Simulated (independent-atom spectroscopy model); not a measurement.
Computed as the mass-weighted sum of elemental attenuation coefficients from the Elam tables. Densities come from database cells, mostly DFT-relaxed, and some compounds are hypothetical. Photon energy 30 keV.

Q: Which material comes closest to a target of 0.20 for narrow-beam half-value layer (mm)?
A. ZnGeAs₂ (5.333 g/cm³)
B. Li₄Ti₃Mn₃Nb₂O₁₆ (4.025 g/cm³)
C. Ba₂Cd₂Sb₃ (6.136 g/cm³)
D. Ba₂NiTeO₆ (6.394 g/cm³)
E. Rb₅Fe₃O₆ (4.169 g/cm³)
F. Ti₂FeB₂RuRh₄ (8.979 g/cm³)

A: B. The values are Ti₂FeB₂RuRh₄ 0.0297; Ba₂Cd₂Sb₃ 0.0699; ZnGeAs₂ 0.0923; Rb₅Fe₃O₆ 0.115; Ba₂NiTeO₆ 0.138; Li₄Ti₃Mn₃Nb₂O₁₆ 0.193.
